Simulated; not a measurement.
Free-standing sheets of Cr2CF2, M2XT2 MXene (fcc sites)-type layer and Zr2CO2, M2XT2 MXene (fcc sites)-type layer are relaxed with PBE in a plane-wave PAW code. Aligned at the vacuum level, what band offsets and what type of junction result?

Cr2CF2: VBM -6.24, CBM -5.07 eV; Zr2CO2: VBM -5.34, CBM -4.37 eV. Valence offset 0.90 eV (Zr2CO2 higher), conduction offset 0.70 eV (Cr2CF2 lower): type II (staggered).

Mismatch of the primitive lattice constants: 3.039 against 3.307 Å, 8.1 %.

Natural alignment of Kohn–Sham levels: no interface dipole, strain or quasiparticle shift.

Spin orders computed, not proven ground states: Cr2CF2, M2XT2 MXene (fcc sites)-type layer antiferromagnetic. All cells were relaxed under the symmetry of their starts (and spin orders); stability against distortions was not tested throughout. Rows with no word on spin ran without spin polarisation. No Hubbard U is applied. Scalar-relativistic: spin–orbit coupling is off unless named, which matters more the heavier the elements. Constructed layers (a layer type filled with these elements): Cr2CF2, M2XT2 MXene (fcc sites)-type layer; Zr2CO2, M2XT2 MXene (fcc sites)-type layer.

Potentials: the later of the program's two PAW sets.

Edges and masses are those of Kohn–Sham bands, whose gap is no quasiparticle gap.
